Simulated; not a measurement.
Starting cell, YN (rock salt):

```
YN
1.0
    0.00000     4.89567     4.89567
    2.44784     0.00000     2.44784
    2.44784     2.44784     0.00000
N Y
2 2
Direct
  0.00000   0.00000   0.00000
  0.50000   0.00000   0.00000
  0.25000   0.50000   0.50000
  0.75000   0.50000   0.50000
```

In this cell atom 1 (N, nearest neighbour Y at 2.448 Å; its periodic images, 3.5 Å or more away, move with it) is moved by u·(0.707, 0.707, 0.000) + v·(0.000, 0.000, 1.000); the rest is frozen.

These are r2SCAN (plane waves to 500 eV, PAW, scalar-relativistic) values and carry that method's errors. k mesh 9×9×9 (Γ-centred), Fermi-Dirac smearing 0.05 eV. E stands for the smeared free energy. Points where atoms come too close for the PAW data are left out (x in tables, blank in figures). YN is run without spin polarisation. YN was relaxed with its symmetry unable to fall. ΔE is measured from the undisplaced structure. Axes are in Å.

**Question.** Give the computed ΔE (meV/cell) at all points of the grid u = -0.810, -0.405, 0.000, 0.405, 0.810 by v = -0.810, -0.405, 0.000, 0.405, 0.810.

**Answer.** ΔE (meV/cell), with u across and v down:

```tsv
v \ u	-0.810	-0.405	0.000	0.405	0.810
-0.810	x	x	x	x	x
-0.405	2099	966	690	966	2099
0.000	2072	431	0	431	2072
0.405	2099	966	690	966	2099
0.810	x	x	x	x	x
```

(For displaced atoms, the force is minus the slope of the energy, and its curvature is a force constant, which sets phonon frequencies.)
